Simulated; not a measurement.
Relaxed-ion elastic tensor of Be2Sn (fluorite or antifluorite type, space group No. 225) in GPa (Voigt order), PBEsol in a plane-wave PAW code; density 4.75 g/cm³, 15.93 Å³ per atom.

```csv
,1,2,3,4,5,6
1,77.4,76.5,76.5,0.0,0.0,0.0
2,76.5,77.4,76.5,0.0,0.0,0.0
3,76.5,76.5,77.4,0.0,0.0,0.0
4,0.0,0.0,0.0,29.1,0.0,0.0
5,0.0,0.0,0.0,0.0,29.1,0.0
6,0.0,0.0,0.0,0.0,0.0,29.1
```

Task: Is the crystal mechanically stable?

Result: On the edge, within the error: the smallest eigenvalue of C is 0.9 GPa.

Task: Work out the Voigt and Reuss bounds. Is their mean of use?

Result: K_V = 76.8, K_R = 76.8; G_V = 17.7, G_R = 1.1 GPa. The bounds lie so far apart that a Hill average or a Debye temperature from it would say little.

Space group Fm-3m (fluorite or antifluorite type). The cell is a constructed one: a structure type filled with these elements; neither database checked (COD, Materials Project) lists it. Its standing as an ambient phase is unchecked. Symmetry was held in the PBEsol relaxation; whether a distortion lowers the energy is not shown. As this level gives no gap, shear constants depend on the k-mesh and smearing (Fermi–Dirac, 0.1 eV here). Scalar-relativistic: spin–orbit coupling is off unless named, which matters more the heavier the elements.

Potentials: the earlier of the program's two PAW sets. The files were generated under PBE; for other functionals the program regenerates the frozen cores, and for LDA and PBEsol the local potential too.
